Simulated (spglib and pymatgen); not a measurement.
```yaml
crystal:
  lattice:
    - [0.00000, 2.96967, 2.96967]
    - [2.96967, 0.00000, 2.96967]
    - [2.96967, 2.96967, 0.00000]
  atoms:
    - { symbol: Hg, position: [0.00000, 0.00000, 0.00000] }
    - { symbol: S, position: [0.75000, 0.75000, 0.75000] }
```

**Question.** Give the reciprocal lattice vectors (with 2π) and the volume of the Brillouin zone.

**Answer.** rows in 1/Å:
```
-1.0579   1.0579   1.0579
 1.0579  -1.0579   1.0579
 1.0579   1.0579  -1.0579
```

Zone volume 4.736 Å⁻³.

**Question.** Reduce the Γ-centred 10×10×10 Monkhorst–Pack mesh by symmetry and time reversal: how many points are left?

**Answer.** 47 of 1000.

The structure is the DFT-relaxed one (GGA, GGA+U or r2SCAN) of Materials Project entry mp-1123. Analysis: spglib and pymatgen, 0.01 Å.
